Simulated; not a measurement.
With the unnamed program at the PBEsol level (PAW), AlCrB in the orthorhombic phase (Cmcm; Al on 4c, B on 4c, Cr on 4c) relaxes to a = 2.967 Å, b = 13.833 Å, c = 2.946 Å. Against the elements it lies at -0.41 eV/atom, with no fitted shifts.

Electronic character: metallic (no gap). The magnetic state found is non-magnetic (starting moments vanished).

The start of the workflow was typed in or built on a structure type; neither database checked (COD, Materials Project) lists it. Its standing as an ambient phase is unchecked. The PBEsol relaxation kept the symmetry of its start; whether a distortion lowers the energy is not shown. The workflow began spin-polarised and lost its moments. The references are the lowest solids computed at this level, not always the standard phases.

Potentials: the later of the program's two PAW sets.
